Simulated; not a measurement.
La3In:
```cif
data_InLa3
_chemical_formula_sum 'La3 In1'
_space_group_name_H-M_alt 'Pm-3m'
_space_group_IT_number 221
_space_group_name_Hall '-P 4 2 3'
_cell_length_a 5.07767
_cell_length_b 5.07767
_cell_length_c 5.07767
_cell_angle_alpha 90.000
_cell_angle_beta 90.000
_cell_angle_gamma 90.000
loop_
_atom_site_label
_atom_site_type_symbol
_atom_site_symmetry_multiplicity
_atom_site_Wyckoff_symbol
_atom_site_fract_x
_atom_site_fract_y
_atom_site_fract_z
_atom_site_occupancy
La1 La 3 c 0.00000 0.50000 0.50000 1
In1 In 1 a 0.00000 0.00000 0.00000 1
```

Relaxed with PBE.

Question: Decompose the optical modes at the zone centre into irreducible representations, and say which are infrared and Raman allowed.

Answer: Point group m-3m: Γ_opt = 2T1u + T2u. Infrared: T1u. Raman: none.

Question: Assign frequencies (DFPT, PBE (plane waves, PAW)).

Answer: T2u 50, T1u 83, T1u 100 cm⁻¹.

The workflow started from a Materials Project entry (that database holds measured and hypothetical structures alike); the Crystallography Open Database files this formula in space group No. 221, but the cells were not matched. Whether it is the stable phase at ambient conditions was not checked. The PBE relaxation kept the symmetry of its start; of distortions, only those at the zone centre were tested. As this level gives no gap, phonon frequencies hold no LO–TO term and depend on the k-mesh and smearing (Fermi–Dirac, 0.1 eV here). Scalar-relativistic: spin–orbit coupling is off unless named, which matters more the heavier the elements.

Potentials: the later of the program's two PAW sets.
